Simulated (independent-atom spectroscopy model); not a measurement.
Model calculation of the angle-resolved photoelectron peak ratio of a uniform film on a substrate, with effective attenuation lengths from TPP-2M inelastic mean free paths (nominal band gaps) corrected for elastic scattering by the single-scattering albedo, Dirac-Hartree-Slater cross sections, magic-angle geometry in the dipole approximation. Angles are from the surface normal. Film MgF₂ (2.89 g/cm³) on Si (2.33 g/cm³), photon energy 1486.7 eV, peaks Mg 1s (film) and Si 2s (substrate).

Attenuation lengths: 0.696 nm for the film peak in the film, 3.39 nm for the substrate peak in the film and 2.75 nm in the substrate.

Question: The model is R = R∞·[1 − exp(−d/(L_f cos θ))]/exp(−d/(L_s cos θ)), with L_f and L_s the lengths of the film and substrate peaks in the film, and R∞ = 1.695 the ratio of the two bulk signals. How thick is the film?

```tsv
emission angle (°)	film/substrate ratio
0	5.02
10	5.11
20	5.40
30	5.96
40	7.04
45	7.93
50	9.26
55	11.4
```

Answer: d = 3.7 nm. At normal emission 1 − exp(−d/L_f) = 0.995 and exp(−d/L_s) = 0.336, which gives R ≈ 5.02.
